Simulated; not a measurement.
A run. Input:

Input:
```yaml
crystal:
  lattice:
    - [0.0, 2.72581, 2.72581]
    - [2.72581, 0.0, 2.72581]
    - [2.72581, 2.72581, 0.0]
  atoms:
    - { symbol: Ga, position: [0.0, 0.0, 0.0] }
    - { symbol: P, position: [0.25, 0.25, 0.25] }
kpoints:
  mp_grid: { grid: [9, 9, 9] }
hamiltonian:
  xc: r2scan
  pseudopotentials: { paw: { folder: ./paw }, kind: paw }
scf:
  occupations: { method: gaussian, width: 0.01 }
relax:
  f_tol: 0.01
  max_steps: 60
  cell: { stress_tol: 0.008 }
output: { eigenvalues: true }
```

Output (shortened):

```
Pseudopotential: Ga, paw, valence charge 13
Pseudopotential: P, paw, valence charge 5
Functional definition: r2SCAN
Crystal: 2 atoms, lattice volume = 40.506 Å³
Basis set: ecut = 500 eV, 965 PW (Γ), exchange–correlation on 120×120×120 points (64 copies of the dense FFT grid, shifted against one another)
Bands: 13, of which v1, the nominal top of the filled ones, is band 9 counted from 1 (8 counted from 0)
Symmetry: 24 space group operations
Space group: F-43m (ITA 216), of the structure as read, at distance tolerance 3.4e-5 Å
k-points: 35 of 729 (time reversal used)
SCF iter   1: F=—  HF=-4550.487019 eV  |F-HF|=—  |Δ(HF+E_count)|=         —  Δρ=5.00e-2  dr2=6.68e-1  dr2_τ=1.70e-2  ethr=3.10e-3  ⟨swp⟩=6.4  Hψ=3169  notcnv=0
preconditioner: auto → none
SCF iter   2: F=—  HF=-4550.468080 eV  |F-HF|=—  |Δ(HF+E_count)|=   1.89e-2  Δρ=2.32e-2  dr2=1.07e-1  dr2_τ=8.48e-4  ethr=3.10e-3  ⟨swp⟩=2.1  Hψ=911  notcnv=0
SCF iter   3: F=—  HF=-4550.491896 eV  |F-HF|=—  |Δ(HF+E_count)|=   2.38e-2  Δρ=5.34e-3  dr2=8.19e-3  dr2_τ=4.25e-4  ethr=5.96e-4  ⟨swp⟩=2.0  Hψ=601  notcnv=0
SCF iter   4: F=—  HF=-4550.491163 eV  |F-HF|=—  |Δ(HF+E_count)|=   7.33e-4  Δρ=8.24e-4  dr2=1.40e-4  dr2_τ=1.79e-6  ethr=4.55e-5  ⟨swp⟩=2.2  Hψ=732  notcnv=0
SCF iter   5: F=—  HF=-4550.491123 eV  |F-HF|=—  |Δ(HF+E_count)|=   3.94e-5  Δρ=1.89e-4  dr2=1.50e-5  dr2_τ=2.50e-7  ethr=7.79e-7  ⟨swp⟩=2.0  Hψ=910  notcnv=0
SCF iter   6: F=—  HF=-4550.491119 eV  |F-HF|=—  |Δ(HF+E_count)|=   4.53e-6  Δρ=7.22e-5  dr2=2.60e-6  dr2_τ=1.26e-8  ethr=8.33e-8  ⟨swp⟩=2.0  Hψ=762  notcnv=0
SCF iter   7: F=-4550.491118 eV  HF=-4550.491118 eV  |F-HF|=1.19e-7  |Δ(HF+E_count)|=   8.41e-7  Δρ=1.27e-5  dr2=9.72e-8  dr2_τ=3.12e-10  ethr=5.56e-10  ⟨swp⟩=5.1  Hψ=2586  notcnv=0
SCF 1 converged in 7 iterations: F = -4550.491118 eV  dr2 = 9.72e-8
relax step   1: F+E_penalty+E_count = -4550.49111800 eV  Δ(F+E_penalty+E_count) = +0.000e0 eV  max|allowed force component| = 1.295e-16 eV/Å  Δτ_max = 0.0000 Å  P = +0.006 GPa  Ω = 40.506 Å³  (7 SCF iters, dr2 threshold 1.00e-7 eV, accepted)
Crystal: 2 atoms, lattice volume = 40.506 Å³
iter 1 solved again at ethr=1.55e-6 eV; its pass at ethr=3.10e-3 eV (dr2=2.78e-4 eV) is discarded
SCF iter   1: F=—  HF=-4550.491117 eV  |F-HF|=—  |Δ(HF+E_count)|=         —  Δρ=1.26e-5  dr2=8.32e-8  dr2_τ=3.21e-10  ethr=1.55e-6  ⟨swp⟩=2.5  Hψ=4349  notcnv=0
preconditioner: auto → none
SCF iter   2: F=—  HF=-4550.491118 eV  |F-HF|=—  |Δ(HF+E_count)|=   1.13e-6  Δρ=1.05e-5  dr2=1.66e-8  dr2_τ=4.88e-10  ethr=4.62e-10  ⟨swp⟩=3.5  Hψ=1081  notcnv=0
SCF iter   3: F=—  HF=-4550.491118 eV  |F-HF|=—  |Δ(HF+E_count)|=   4.82e-9  Δρ=4.30e-6  dr2=2.91e-9  dr2_τ=5.60e-11  ethr=9.20e-11  ⟨swp⟩=2.0  Hψ=649  notcnv=0
SCF iter   4: F=—  HF=-4550.491118 eV  |F-HF|=—  |Δ(HF+E_count)|=   2.94e-9  Δρ=4.27e-7  dr2=3.02e-11  dr2_τ=4.76e-12  ethr=1.62e-11  ⟨swp⟩=3.0  Hψ=780  notcnv=0
SCF iter   5: F=—  HF=-4550.491118 eV  |F-HF|=—  |Δ(HF+E_count)|=  4.82e-11  Δρ=1.18e-7  dr2=5.42e-12  dr2_τ=1.51e-13  ethr=1.68e-13 (applied; sched 1.00e-12)  ⟨swp⟩=2.0  Hψ=770  notcnv=0
SCF iter   6: F=—  HF=-4550.491118 eV  |F-HF|=—  |Δ(HF+E_count)|=    0.00e0  Δρ=6.09e-8  dr2=7.41e-13  dr2_τ=3.05e-14  ethr=3.01e-14 (applied; sched 1.00e-12)  ⟨swp⟩=2.0  Hψ=589  notcnv=0
SCF iter   7: F=-4550.491118 eV  HF=-4550.491118 eV  |F-HF|=9.09e-13  |Δ(HF+E_count)|=  9.09e-13  Δρ=1.09e-8  dr2=2.31e-14  dr2_τ=5.12e-16  ethr=1.00e-12  ⟨swp⟩=5.1  Hψ=1683  notcnv=0
SCF 2 converged in 7 iterations: F = -4550.491118 eV  dr2 = 2.31e-14
relax step   2: F+E_penalty+E_count = -4550.49111808 eV  Δ(F+E_penalty+E_count) = -8.356e-8 eV  max|allowed force component| = 1.272e-16 eV/Å  Δτ_max = 0.0000 Å  P = +0.006 GPa  Ω = 40.506 Å³  stress off target by 6.49e-3 GPa  SCF on the basis re-selected at …
basis re-selected at this cell: Δ(F+E_penalty+E_count) = -8.356e-8 eV, ΔP = +0.000 GPa vs the last step
the relaxation is at rest under the 24 symmetry operations that the run kept from its start: a minimum is not shown …
SCF converged after 7 iterations
Free energy (F): -4550.491118 eV
Harris-Foulkes:  -4550.491118 eV  (|F-HF|=9.09e-13)
Internal energy: -4550.491118 eV  (E = F + TS)
E sigma→0 (E₀):  -4550.491118 eV
Fermi energy:    7.802205 eV
--- Per-component energies (eV) ---
  E_band       = -67.879550
  E_kinetic    = 180.066881
  E_local      = -1678.138633  (includes V_loc(G=0)·N_el)
  E_nonlocal   = -59.009030
  E_hartree    = 1018.547535
  E_xc         = -125.718770
  E_vxc        = -123.117587  (∫ρ·V_xc dr)
  E_paw        = -2573.119953  (= ΣΔE_a)
  E_vpaw       = -430.670698  (= ΣTr[D̂ρ^β])
  E_aug_tail   = 0.000030  (compensation charges beyond the density's cutoff)
  E_vtau       = 5.894417  (kinetic-family band-sum trace: ∫τ·v_τ [+ j·A + Jᵃ·Aᵃ] dr)
  E_ewald      = -1312.375269
  E_core_change = -0.743908  (= ΣΔE_core)
  E_smearing   =  0.000000  (= −TS)
  E_closure    = 0.000000  (closes the sum)
  Σ components = -4550.491118   (vs F -4550.491118, Δ=0.00e0)
  [band-id]    e_kinetic+e_local+e_nonlocal+2·e_hartree+e_vxc+e_vpaw+e_augmentation_tail+e_vtau = -67.879551   (vs E_band -67.879550, Δ=-1.40e-6)
--- Forces (eV/Å), atoms counted from 1 ---
  atom   1  Ga     0.00000000     0.00000000     0.00000000
  atom   2  P      0.00000000     0.00000000     0.00000000
  max |Σ_I F_I| component: 3.38e-16 eV/Å
--- Stress (GPa, compression-positive) ---
        0.006491       0.000000       0.000000
        0.000000       0.006491       0.000000
        0.000000       0.000000       0.006491
  P = ⅓ Tr σ = 0.0065 GPa (0.065 kbar)
--- Band table (eV; the first three rows and the last of 35) ---
  k-point 0: bands = ["-8.0976", "-8.0976", "-8.0976", "-7.9858", "-7.9858", "-6.1437", "6.8755", "6.8755", "6.8755", "9.2367", "11.0499", "11.0499", "11.0499"]
  k-point 1: bands = ["-8.1109", "-8.0936", "-8.0936", "-7.9858", "-7.9858", "-5.9744", "5.5084", "6.6815", "6.6815", "9.7575", "11.3487", "11.3487", "11.5606"]
  k-point 2: bands = ["-8.1412", "-8.0841", "-8.0841", "-7.9850", "-7.9850", "-5.4902", "3.4187", "6.2835", "6.2835", "9.5206", "11.8642", "11.8642", "13.2856"]
  k-point 34: bands = ["-8.2097", "-8.0548", "-8.0345", "-8.0019", "-7.9760", "-3.0718", "0.2332", "3.0355", "3.6940", "11.5792", "12.0138", "12.9195", "14.6909"]
--- Relaxed structure (1 steps of the walk, 1 accepted, 1 SCFs on fresh bases) ---
  F+E_penalty+E_count = -4550.49111808 eV   max|allowed force component| = 1.272e-16 eV/Å   (the final SCF, on the basis selected at the relaxed cell)
  cell:  # Å, volume = 40.5058 Å³
    - [0.0, 2.72581, 2.72581]
    - [2.72581, 0.0, 2.72581]
    - [2.72581, 2.72581, 0.0]
  atoms:
    - { symbol: Ga, position: [0.0, 0.0, 0.0] }
    - { symbol: P, position: [0.25, 0.25, 0.25] }
```

Cost: about 17 core-seconds (a rough figure) on shared cores.

The cell was relaxed with r²SCAN under the symmetry of its start. Scalar-relativistic: spin–orbit coupling is off unless named, which matters more the heavier the elements.

Potentials: the earlier of the program's two PAW sets. The files were generated under PBE; for other functionals the program regenerates the frozen cores, and for LDA and PBEsol the local potential too.

The program is a plane-wave DFT code.
